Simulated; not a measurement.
Input file for the unnamed code:

Unnamed-code input:
```yaml
crystal:
  lattice:
    - [-3.4695918828, 3.4695918828, 3.4695918828]
    - [3.4695918828, -3.4695918828, 3.4695918828]
    - [3.4695918828, 3.4695918828, -3.4695918828]
  atoms:
    - { symbol: Ge, position: [0.5, 0.0, 0.7961432462] }
    - { symbol: Ge, position: [0.5, 0.0, 0.2038567538] }
    - { symbol: Ge, position: [0.7038567538, 0.7038567538, 0.7038567538] }
    - { symbol: Ge, position: [0.2961432462, 0.2961432462, 0.2961432462] }
    - { symbol: Ge, position: [0.0, 0.7961432462, 0.5] }
    - { symbol: Ge, position: [0.0, 0.2038567538, 0.5] }
    - { symbol: Ge, position: [0.7961432462, 0.5, 0.0] }
    - { symbol: Ge, position: [0.2038567538, 0.5, 0.0] }
kpoints:
  mp_grid: { grid: [9, 9, 9] }
basis: { xc_grid: 2 }
hamiltonian:
  xc: pbesol
  pseudopotentials: { paw: { folder: ./paw }, kind: paw }
scf:
  occupations: { method: gaussian, width: 0.05 }
relax:
  f_tol: 0.002
  max_steps: 60
  cell: { stress_tol: 0.008 }
output: { eigenvalues: true }
```

Output (shortened):

```
Relaxation: its limit of steps is 60 (relax.max_steps)
Pseudopotentials: kind: paw
Pseudopotential: Ge, paw, valence charge 14
Functional definition: PBEsol
Crystal: 8 atoms, lattice volume = 167.069 Å³
Basis set: ecut = 420 eV, 3319 PW (Γ), exchange–correlation on 90×90×90 points (8 copies of the dense FFT grid, shifted against one another)
Bands: 68, of which v1, the nominal top of the filled ones, is band 56 counted from 1 (55 counted from 0)
Symmetry: 24 space group operations
Space group: Ia-3 (ITA 206), of the structure as read, at distance tolerance 5.5e-5 Å
k-points: 45 of 729
PAW frozen core: Ge, regenerated for the run's functional, and the local potential with it
Initial density: superposition of atomic densities (chi_scale 0.1, normalization cell)
Initial wavefunctions: pseudopotential atomic-orbital guess
Eigensolver: davidson
Functional: x = pbesol(κ = 0.804, μ = 0.12345679012345678), c = pbesol(β = 0.046)
all-band conjugate gradients solve this SCF's bands
SCF 1 converged in 8 iterations: F = -34027.106643 eV  dr2 = 4.73e-8
relax step   1: F+E_penalty+E_count = -34027.10664276 eV  Δ(F+E_penalty+E_count) = +0.000e0 eV  max|allowed force component| = 5.436e-3 eV/Å  Δτ_max = 0.0000 Å  P = +0.064 GPa  Ω = 167.069 Å³  (8 SCF iters, dr2 threshold 1.00e-7 eV, accepted)
density extrapolation: transplant  |δρ|_rms = 3.123e-2 e/Å³  SAD shift = 3.394e-3 e/Å³
Crystal: 8 atoms, lattice volume = 167.184 Å³
Initial density: handed on by an earlier stage of this run
Initial wavefunctions: those handed on with the density
SCF 2 converged in 5 iterations: F = -34027.106662 eV  dr2 = 2.02e-9
relax step   2: F+E_penalty+E_count = -34027.10666242 eV  Δ(F+E_penalty+E_count) = -1.966e-5 eV  max|allowed force component| = 1.507e-3 eV/Å  Δτ_max = 0.0004 Å  P = +0.006 GPa  Ω = 167.184 Å³  energy of the carried Pulay correction = -2.369e-5 eV  (5 SCF …
Crystal: 8 atoms, lattice volume = 167.184 Å³
Initial wavefunctions: pseudopotential atomic-orbital guess (no wavefunctions were taken with the density)
SCF 3 converged in 7 iterations: F = -34027.106678 eV  dr2 = 3.28e-13
relax step   3: F+E_penalty+E_count = -34027.10667760 eV  Δ(F+E_penalty+E_count) = -1.518e-5 eV  max|allowed force component| = 1.504e-3 eV/Å  Δτ_max = 0.0000 Å  P = +0.006 GPa  Ω = 167.184 Å³  stress off target by 6.24e-3 GPa  SCF on the basis re-selected at …
SCF converged after 7 iterations
Free energy (F): -34027.106678 eV
Harris-Foulkes:  -34027.106678 eV  (|F-HF|=1.46e-11)
Internal energy: -34027.104696 eV  (E = F + TS)
E sigma→0 (E₀):  -34027.105687 eV
Entropy (-TS):   -0.001982 eV (-0.248 meV/atom)
Fermi energy:    9.408160 eV
--- Per-component energies (eV) ---
  E_band       = -1103.010811
  E_kinetic    = 741.643310
  E_local      = -16951.895985  (includes V_loc(G=0)·N_el)
  E_nonlocal   = 1750.318845
  E_hartree    = 8101.013282
  E_xc         = -569.493350
  E_vxc        = -522.043913  (∫ρ·V_xc dr)
  E_paw        = -15773.461314  (= ΣΔE_a)
  E_vpaw       = -2323.059644  (= ΣTr[D̂ρ^β])
  E_aug_tail   = 0.000085  (compensation charges beyond the density's cutoff)
  E_ewald      = -11332.573071
  E_core_change = 7.343502  (= ΣΔE_core)
  E_smearing   = -0.001982  (= −TS)
  E_closure    =  0.000000  (closes the sum)
  Σ components = -34027.106678   (vs F -34027.106678, Δ=0.00e0)
--- Forces (eV/Å), atoms counted from 1 ---
  atom   1  Ge    -0.00150355    -0.00150355     0.00150355
  atom   2  Ge     0.00150355     0.00150355    -0.00150355
  atom   3  Ge     0.00150355     0.00150355     0.00150355
  atom   4  Ge    -0.00150355    -0.00150355    -0.00150355
  atom   5  Ge    -0.00150355     0.00150355    -0.00150355
  atom   6  Ge     0.00150355    -0.00150355     0.00150355
  atom   7  Ge     0.00150355    -0.00150355    -0.00150355
  atom   8  Ge    -0.00150355     0.00150355     0.00150355
  max |Σ_I F_I| component: 2.69e-17 eV/Å
--- Stress (GPa, compression-positive) ---
        0.006237       0.000000       0.000000
        0.000000       0.006237       0.000000
        0.000000       0.000000       0.006237
  P = ⅓ Tr σ = 0.0062 GPa (0.062 kbar)
  The stress holds the Pulay correction. Without it, at fixed plane waves, as pw.x and ABINIT print it: P = -0.0268 GPa
  The stress includes an estimate of the error left by incomplete SCF convergence (largest component  0.0000 GPa; it does not cover the PAW one-centre terms).
--- Band table (eV; the first three rows and the last of 45) ---
  k-point 0: bands = ["-15.4825", "-15.4759", "-15.4759", "-15.4759", "-15.4657", "-15.4657", "-15.4619", "-15.4619", "-15.4194", "-15.4194", "-15.4194", "-15.3567", "-15.3567", "-15.3567", "-15.3261", "-15.3261", "-15.3261", "-15.3088", "-15.3088", …
  k-point 1: bands = ["-15.4828", "-15.4790", "-15.4761", "-15.4747", "-15.4627", "-15.4621", "-15.4611", "-15.4604", "-15.4193", "-15.4178", "-15.4156", "-15.3622", "-15.3605", "-15.3585", "-15.3332", "-15.3267", "-15.3206", "-15.3100", "-15.3042", …
  k-point 2: bands = ["-15.4836", "-15.4828", "-15.4752", "-15.4720", "-15.4615", "-15.4583", "-15.4570", "-15.4501", "-15.4204", "-15.4146", "-15.4056", "-15.3717", "-15.3670", "-15.3635", "-15.3476", "-15.3296", "-15.3162", "-15.3123", "-15.3109", …
  k-point 44: bands = ["-15.4877", "-15.4874", "-15.4871", "-15.4397", "-15.4371", "-15.4364", "-15.4315", "-15.4314", "-15.4312", "-15.3912", "-15.3828", "-15.3820", "-15.3752", "-15.3644", "-15.3614", "-15.3555", "-15.3527", "-15.3492", "-15.3164", …
  band table: 68 of 68 bands, residual norms ≤ 1.0e-3 eV
--- Relaxed structure (2 steps of the walk, 2 accepted, 1 SCFs on fresh bases) ---
  F+E_penalty+E_count = -34027.10667760 eV   max|allowed force component| = 1.504e-3 eV/Å   (the final SCF, on the basis selected at the relaxed cell)
to start a new deck from the relaxed geometry:
  cell:  # Å, volume = 167.1835 Å³
    - [-3.4703864941392966, 3.4703864941392966, 3.4703864941392966]
    - [3.4703864941392966, -3.4703864941392966, 3.4703864941392966]
    - [3.4703864941392966, 3.4703864941392966, -3.4703864941392966]
  atoms:
    - { symbol: Ge, position: [0.5, 0.0, 0.7960797535849871] }
    - { symbol: Ge, position: [0.5, 0.0, 0.203920246415013] }
    - { symbol: Ge, position: [0.703920246415013, 0.703920246415013, 0.703920246415013] }
    - { symbol: Ge, position: [0.29607975358498706, 0.29607975358498706, 0.29607975358498706] }
    - { symbol: Ge, position: [0.0, 0.7960797535849871, 0.5] }
    - { symbol: Ge, position: [0.0, 0.203920246415013, 0.5] }
    - { symbol: Ge, position: [0.7960797535849871, 0.5, 0.0] }
    - { symbol: Ge, position: [0.203920246415013, 0.5, 0.0] }
```

Cost: around 100 core-seconds (rough) on shared cores.

The workflow started from a Materials Project entry (that database holds measured and hypothetical structures alike); the Crystallography Open Database copy checked does not list it. It is not the phase usual at ambient conditions (space group No. 227). Symmetry was held in the PBEsol relaxation; its stability against distortions is not shown here. Scalar-relativistic: spin–orbit coupling is off unless named, which matters more the heavier the elements.

Potentials: the earlier of the program's two PAW sets. The files were generated under PBE; for other functionals the program regenerates the frozen cores, and for LDA and PBEsol the local potential too.

The unnamed code is a plane-wave DFT program.
